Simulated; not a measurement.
SrTe:
```
CELL_PARAMETERS angstrom
      0.00000     3.30346     3.30346
      3.30346     0.00000     3.30346
      3.30346     3.30346     0.00000
ATOMIC_POSITIONS crystal
  Sr 0.00000 0.00000 0.00000
  Te 0.50000 0.50000 0.50000
```

Relaxed with PBEsol. Special points in fractions of this cell's reciprocal vectors: Γ (0.000, 0.000, 0.000); X (0.500, 0.000, 0.500); U (0.625, 0.250, 0.625); K (0.375, 0.375, 0.750); L (0.500, 0.500, 0.500); W (0.500, 0.250, 0.750).

### Question
List the band energies nearest the valence-band maximum at these points for plane-wave PAW PBEsol with spin–orbit coupling.

### Answer
In eV from the valence-band maximum; about four levels below and three above (degenerate sets whole), none deeper than 8.9 eV; points with the same levels are listed once.

```json
[
 {"k": "Γ", "below": "0.00 0.00 0.00 0.00", "above": "2.54 2.54 2.92 2.92 2.92 2.92"},
 {"k": "X", "below": "-1.27 -1.27 -0.80 -0.80", "above": "1.28 1.28 3.61 3.61"},
 {"k": "U", "below": "-1.97 -1.97 -1.22 -1.22", "above": "2.42 2.42 4.68 4.68"},
 {"k": "L", "below": "-1.64 -1.64 -1.24 -1.24", "above": "3.50 3.50 4.87 4.87"},
 {"k": "W", "below": "-1.78 -1.78 -1.69 -1.69", "above": "3.54 3.54 3.65 3.65"}
]
```

Space group Fm-3m (rock salt). The cell was relaxed with PBEsol under the symmetry of its start.

Potentials: the later of the program's two PAW sets.
